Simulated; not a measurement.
SnS2 (CdI2 type)

```yaml
crystal:
  lattice:
    - [3.66128, 0.00000, 0.00000]
    - [-1.83064, 3.17076, 0.00000]
    - [0.00000, 0.00000, 5.96463]
  atoms:
    - { symbol: Sn, position: [0.00000, 0.00000, 0.00000] }
    - { symbol: S, position: [0.33333, 0.66667, 0.24553] }
    - { symbol: S, position: [0.66667, 0.33333, 0.75447] }
```

E(V) scan at fixed shape, V₀ the volume above. The atoms relax within the cell's symmetry.

The numbers are results of r2SCAN+rVV10 (plane waves to 500 eV, PAW, scalar-relativistic), not measurements. k mesh 10×10×6 (Γ-centred), Fermi-Dirac smearing 0.05 eV. E stands for the smeared free energy. Compression counts positive. With the shape held, the modulus is that of even scaling; a crystal free to change shape is softer. SnS2 was relaxed with its symmetry unable to fall. The PAW data are the program's earlier set. The zero of ΔE is the relaxed starting cell.

```
V (Å³/atom)  ΔE (meV/atom)
-----------  -------------
21.696                13.5
22.043                 7.4
22.389            withheld
22.735                 0.8
23.081                 0.0
23.427                 0.7
23.774                 2.8
24.120                 6.2
24.466                10.7
```

Task: Fit a third-order Birch-Murnaghan form (E₀, V₀, B₀, B₀′ free) to the given rows and predict ΔE at V = 22.389.

Result: Least squares on the 8 given rows: ΔE = E₀ + (9V₀B₀/16)·y²·[2 + (B₀′ − 4)y], y = (V₀/V)^(2/3) − 1, with V₀ = 23.086 Å³/atom, B₀ = 46.20 GPa (160.2 GPa = 1 eV/Å³; the term in eV is multiplied by 1000), B₀′ = 4.40, E₀ = 0.00 meV/atom; root-mean-square residual 0.01 meV/atom. At 22.389 the fit gives 3.2 meV/atom; the calculation gives 3.2 meV/atom, the same to the digits shown. For the pressure the fit gives 1.52 GPa against the computed 1.55 GPa.

(Under strain, the slope of the energy per volume gives the stress and its curvature an elastic modulus.)
